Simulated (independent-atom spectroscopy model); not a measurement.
# GdTl₃: electron backscattering and penetration

Material: GdTl₃, density 12.401 g/cm³ (from a cell in the Crystallography Open Database). Simulated by single-scattering Monte Carlo in a thick homogeneous target (6000 tracks per energy, so values carry statistical noise): Dirac partial-wave elastic cross sections of free atoms and continuous slowing down by the Joy-Luo formula, without straggling or secondary electrons. Tracks are followed down to 3 % of the beam energy or 100 eV, whichever is larger.

Beam tilt 30° from the normal.

| beam (keV) | backscatter coefficient | mean exit energy / beam energy | depth holding 99 % of tracks (nm) | median deposition depth (nm) | radius holding 90 % of exits (nm) |
| --- | --- | --- | --- | --- | --- |
| 3 | 0.49 | 0.74 | 54 | 14 | 25 |
| 5 | 0.49 | 0.76 | 100 | 28 | 51 |
| 7 | 0.50 | 0.77 | 170 | 44 | 84 |

Run: 0.45 s of CPU time on 1 thread of Intel(R) Xeon(R) Processor @ 2.60GHz (shared host), peak memory 0.87 GiB.
